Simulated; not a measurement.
AlNi:
```yaml
crystal:
  lattice:
    - [2.86216, 0.00000, 0.00000]
    - [0.00000, 2.86216, 0.00000]
    - [0.00000, 0.00000, 2.86216]
  atoms:
    - { symbol: Ni, position: [0.00000, 0.00000, 0.00000] }
    - { symbol: Al, position: [0.50000, 0.50000, 0.50000] }
```

Relaxed with PBEsol.

Question: Decompose the optical modes at the zone centre into irreducible representations, and say which are infrared and Raman allowed.

Answer: Point group m-3m: Γ_opt = T1u. Infrared: T1u. Raman: none.

Question: Assign frequencies (DFPT, the unnamed program at the PBEsol level (PAW)).

Answer: T1u 302 cm⁻¹.

Space group Pm-3m (CsCl type). The cell was relaxed with PBEsol under the symmetry of its start; of distortions, only those at the zone centre were tested. The workflow began spin-polarised and lost its moments. As this level gives no gap, phonon frequencies hold no LO–TO term and depend on the k-mesh and smearing (Fermi–Dirac, 0.1 eV here).

Potentials: the earlier of the program's two PAW sets. The files were generated under PBE; for other functionals the program regenerates the frozen cores, and for LDA and PBEsol the local potential too.
